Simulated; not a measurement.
An input:

Input:
```yaml
crystal:
  lattice:
    - [2.5600021505, 0.0, 0.0]
    - [-1.2800010752, 2.2170268961, 0.0]
    - [0.0, 0.0, 6.37344]
  atoms:
    - { symbol: B, position: [0.0, 0.0, 0.0] }
    - { symbol: C, position: [0.3333333333, 0.6666666667, 0.115081] }
    - { symbol: C, position: [0.3333333333, 0.6666666667, 0.357493] }
    - { symbol: C, position: [0.6666666667, 0.3333333333, 0.428097] }
    - { symbol: C, position: [0.6666666667, 0.3333333333, 0.670509] }
    - { symbol: C, position: [0.0, 0.0, 0.741113] }
kpoints:
  mp_grid: { grid: [11, 11, 4] }
basis: { xc_grid: 2 }
hamiltonian:
  xc: pbe
  pseudopotentials: { paw: { folder: ./paw }, kind: paw }
scf:
  occupations: { method: gaussian, width: 0.05 }
relax:
  f_tol: 0.02
  max_steps: 150
  cell: {}
output: { eigenvalues: true }
```

Task: How many symmetry operations and irreducible k-points will the run report?

Result: 6 operations, 58 of 484 k-points.

Task: With a cutoff of 420 eV, how many plane waves at Γ?

Result: 723.

It took around 22 core-seconds (rough) on shared server cores.

Space group P3m1. The start of the workflow was typed in or built on a structure type; the Crystallography Open Database copy checked does not list it. Whether it is the stable phase at ambient conditions was not checked. The PBE relaxation kept the symmetry of its start; whether a distortion lowers the energy is not shown. Its formation energy is positive at this level, so the cell may be metastable or incomplete.

Potentials: the earlier of the program's two PAW sets.

The program is a plane-wave DFT code.
